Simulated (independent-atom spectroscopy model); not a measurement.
# Angle-resolved photoemission from 0.63 nm WS₂ on MgO

Model calculation of the angle-resolved photoelectron peak ratio of a uniform film on a substrate, with effective attenuation lengths from TPP-2M inelastic mean free paths (nominal band gaps) corrected for elastic scattering by the single-scattering albedo, Dirac-Hartree-Slater cross sections, magic-angle geometry in the dipole approximation. Angles are from the surface normal. Film WS₂ (6.97 g/cm³) on MgO (3.58 g/cm³), photon energy 1486.7 eV, peaks W 4d5/2 (film) and Mg 1s (substrate).

Attenuation lengths: 1.85 nm for the film peak in the film, 0.491 nm for the substrate peak in the film and 0.545 nm in the substrate.

The ratio is R = R∞·[1 − exp(−d/(L_f cos θ))]/exp(−d/(L_s cos θ)), with L_f and L_s the first two lengths and R∞ = 0.9055 the ratio of the bulk signals, which holds the third.

```csv
emission angle (°),film/substrate ratio
0,0.941
10,0.973
20,1.08
30,1.29
40,1.73
45,2.12
50,2.74
55,3.79
```
